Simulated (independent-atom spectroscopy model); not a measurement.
## X-ray reflectivity of HfN / BN / Nb / LiNbO₃ / GaN

Simulated: specular X-ray reflectivity by Parratt recursion with Névot-Croce roughness and Henke factors; no beam divergence or background; θ is the grazing angle of incidence, not 2θ. Photon energy 8047.8 eV; layers from the top.

```
 layer  density (g/cm³)  thickness (nm)  roughness of its top (nm)
   HfN            13.33            5.97                       0.17
    BN             1.88            11.4                       0.75
    Nb             7.35            38.8                       0.65
LiNbO₃             4.46            55.1                       0.56
   GaN             6.15       substrate                       0.47
```

(θ (°), log₁₀ R): (0.060, -0.01), (0.070, -0.01), (0.080, -0.01), (0.090, -0.01), (0.100, -0.02), (0.110, -0.02), (0.120, -0.02), (0.130, -0.02), (0.140, -0.02), (0.150, -0.02), (0.160, -0.03), (0.170, -0.03), (0.180, -0.03), (0.190, -0.03), (0.200, -0.04), (0.210, -0.04), (0.220, -0.04), (0.230, -0.05), (0.240, -0.05), (0.250, -0.06), (0.260, -0.07), (0.270, -0.08), (0.280, -0.12), (0.290, -0.32), (0.300, -0.53), (0.310, -0.09), (0.320, -0.06), (0.330, -0.06), (0.340, -0.07), (0.350, -0.07), (0.360, -0.09), (0.370, -0.11), (0.380, -0.14), (0.390, -0.17), (0.400, -0.19), (0.410, -0.25), (0.420, -0.33), (0.430, -0.37), (0.440, -0.41), (0.450, -0.44), (0.460, -0.55), (0.470, -0.65), (0.480, -0.61), (0.490, -0.60), (0.500, -0.60), (0.510, -0.62), (0.520, -0.69), (0.530, -0.69), (0.540, -0.62), (0.550, -0.62)

The reflectivity stays below one half from 0.42° on. Away from its ends the grid shows 3 minima deeper than 0.02 in log₁₀ R, and log₁₀ R is -0.6 at 0.55°. Above the critical angle this step would barely resolve the fastest fringes.
